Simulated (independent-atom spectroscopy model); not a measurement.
# NaInGe₂O₆: microprobe k-ratios

Material: NaInGe₂O₆, density 4.997 g/cm³ (from a DFT-relaxed cell). k-ratios are calculated against notional pure-element standards by Monte Carlo with 8000 tracks; absorption is included, secondary fluorescence is not, and H to Be give no line. Absorption of lines under 1 keV comes from tables that are poor there, so their k-ratios are uncertain by tens of per cent; lines near an edge of the matrix are ill-defined too.

Beam 15 keV at normal incidence, take-off angle 40°.

| line | mass share (%) | k-ratio | k / mass fraction | escaping fraction | mean depth (nm) |
| --- | --- | --- | --- | --- | --- |
| Na Kα | 6.1 | 0.0326 | 0.54 | 0.40 | 370 |
| In Lα | 30.3 | 0.260 | 0.86 | 0.89 | 320 |
| Ge Lα | 38.3 | 0.235 | 0.61 | 0.47 | 370 |
| O Kα | 25.3 | 0.0875 | 0.35 | 0.19 | 390 |

Run: 0.60 s of CPU time on 1 thread of Intel(R) Xeon(R) Processor @ 2.60GHz (shared host), peak memory 0.87 GiB. The time includes the standards where they had not yet been cached.
